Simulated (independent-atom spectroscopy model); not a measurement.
Calculated: angle-resolved photoelectron peak ratio of a uniform film on a substrate, with effective attenuation lengths from TPP-2M inelastic mean free paths (nominal band gaps) corrected for elastic scattering by the single-scattering albedo, Dirac-Hartree-Slater cross sections, magic-angle geometry in the dipole approximation. Angles are from the surface normal. Film CaF₂ (2.91 g/cm³) on Si (2.33 g/cm³), photon energy 9251.7 eV, peaks Ca 1s (film) and Si 1s (substrate).

Attenuation lengths: 11.1 nm for the film peak in the film, 15.1 nm for the substrate peak in the film and 12.1 nm in the substrate.

**Question.** The model is R = R∞·[1 − exp(−d/(L_f cos θ))]/exp(−d/(L_s cos θ)), with L_f and L_s the lengths of the film and substrate peaks in the film, and R∞ = 1.584 the ratio of the two bulk signals. How thick is the film?

```
emission angle (°)  film/substrate ratio
                 0                  4.19
                10                  4.29
                20                  4.63
                30                  5.31
                40                  6.61
                45                  7.69
                50                  9.31
                55                  11.9
```

**Answer.** d = 18 nm. At normal emission 1 − exp(−d/L_f) = 0.803 and exp(−d/L_s) = 0.304, which gives R ≈ 4.19.
